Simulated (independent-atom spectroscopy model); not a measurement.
Simulated: angle-resolved photoelectron peak ratio of a uniform film on a substrate, with effective attenuation lengths from TPP-2M inelastic mean free paths (nominal band gaps) corrected for elastic scattering by the single-scattering albedo, Dirac-Hartree-Slater cross sections, magic-angle geometry in the dipole approximation. Angles are from the surface normal. Film MgF₂ (2.96 g/cm³) on GaAs (5.32 g/cm³), photon energy 5414.7 eV, peaks Mg 1s (film) and As 2p3/2 (substrate).

Attenuation lengths: 8.93 nm for the film peak in the film, 8.89 nm for the substrate peak in the film and 6.23 nm in the substrate.

**Question.** The model is R = R∞·[1 − exp(−d/(L_f cos θ))]/exp(−d/(L_s cos θ)), with L_f and L_s the lengths of the film and substrate peaks in the film, and R∞ = 0.9336 the ratio of the two bulk signals. How thick is the film?

```
emission angle (°)  film/substrate ratio
                 0                  2.28
                10                  2.34
                20                  2.55
                30                  2.96
                40                  3.76
                45                  4.43
                50                  5.46
                55                  7.14
```

**Answer.** d = 11 nm. At normal emission 1 − exp(−d/L_f) = 0.708 and exp(−d/L_s) = 0.290, which gives R ≈ 2.28.
